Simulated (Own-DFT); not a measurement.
# Which arrangement is lower? As24Ga24, 48 atoms

These are calculations, not measurements. They come from Own-DFT, an in-house plane-wave density functional program, since retired, whose code no person has reviewed. Each row is one single-point run on a periodic cell that was not relaxed, without spin or spin-orbit coupling.

Settings of every run: PBE; PseudoDojo norm-conserving scalar-relativistic files; cutoff 42 hartree; 4 x 4 x 2 k mesh centred on Gamma; Fermi-Dirac smearing of 0.1 eV.

Known limits, some of them of some rows only: forces on such cells moved up to 12 meV/angstrom on a denser k mesh; forces on such cells passed a denser k mesh, each cell not checked; stress not checked against mesh or cutoff.

All cells hold the same atoms in the same cell, with vectors in Å (5.653, -5.653, 0.000); (0.000, 5.653, -5.653); (11.307, 11.307, 11.307); where a plane is slipped, the third vector is tilted by the slip. Every atom was moved at random from its ideal site; u is the rms move along one axis. E is the free energy of the cell above the lowest run. The arrangements:

- A: twinned zincblende GaAs
- B: zincblende GaAs, one glide plane slipped by 0.65 of a partial step (1.50 Å)
- C: zincblende GaAs, one glide plane slipped by 0.80 of a partial step (1.85 Å)
- D: zincblende GaAs, one glide plane slipped by 0.90 of a partial step (2.08 Å)

```
arrangement,u (Å),E (eV)
A,0.0300,0.121
A,0.0309,0.000
A,0.0334,0.313
A,0.0621,2.186
A,0.0622,2.554
A,0.0629,1.914
B,0.0271,4.917
B,0.0298,5.339
B,0.0318,5.095
B,0.0606,7.903
B,0.0607,7.321
B,0.0693,8.328
C,0.0301,2.728
C,0.0305,2.551
C,0.0339,2.427
C,0.0591,4.610
C,0.0607,4.033
C,0.0619,5.698
D,0.0284,0.465
D,0.0296,0.850
D,0.0328,0.976
D,0.0579,2.775
D,0.0601,2.610
D,0.0606,3.427
```

Question: once the cost of the random moves is taken out, how do the arrangements rank?

## Worked answer

Fit E = a + b u², with one b for all and one a for each arrangement, and with residuals divided by u², since the noise grows with the moves. Then b = 808 eV/Å², the scatter at u = 0.04 Å is 0.25 eV, and against A:

- B: 5.09 ± 0.12 eV (higher)
- C: 2.48 ± 0.12 eV (higher)
- D: 0.68 ± 0.12 eV (higher)

These are energies of unrelaxed cells. Relaxing the atoms lowers the strained arrangements most, so the gaps would shrink and small ones could change sign.
